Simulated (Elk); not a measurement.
An Elk run on EuHg with settings drawn from a wide range, so not all are converged; totals and levels move with the basis, and no second program has checked them. These are results of Elk 11.2.3 with local patches, DFT, LDA (Perdew-Zunger), all-electron APW+lo, Dirac cores, scalar-relativistic bands, not measurements. Elk's input is in atomic units.

Command: `OMP_NUM_THREADS=1 elk` The run took 0.02 s on 1 thread of Arm Neoverse N1, on a shared host, peak memory 0.04 GiB.

```
tasks
  0
  110
  115
  15

xctype
  2

rgkmax
  7

gmaxvr
  14

lmaxapw
  12

lmaxo
  7

lmaxi
  4

nrmtscf
  1

nempty
  12

epspot
  1e-06

epsengy
  0.0001

maxscl
  60

swidth
  0.0005

stype
  3

lradstp
  4

mixtype
  1

hmaxvr
  6

nxlo
  1

reducebf
  0.5

spinpol
  .true.

tforce
  .false.

sppath
  './'

avec
  7.26597730063 0.00000000000 0.00000000000
  0.00000000000 7.26597730063 0.00000000000
  0.00000000000 0.00000000000 7.26597730063

atoms
  2
  'Eu.in'
  1
  0.000000000000 0.000000000000 0.000000000000   0.000 0.000 -0.200
  'Hg.in'
  1
  0.500000000000 0.500000000000 0.500000000000   0.000 0.000 0.000

ngridk
  6 6 6
```

Muffin-tin radii in the species files: Hg 2.80, Eu 2.80 bohr.

The cell is the one relaxed in the Materials Project (mp-11375), not relaxed further here; entries there can be hypothetical. The listed cell was then made from it by scaling, straining or moving an atom.

Task: What does the run give?

Result: It refused before any iteration.
```
Error(init0): requested spin-polarised run with spin-unpolarised
 exchange-correlation functional
```
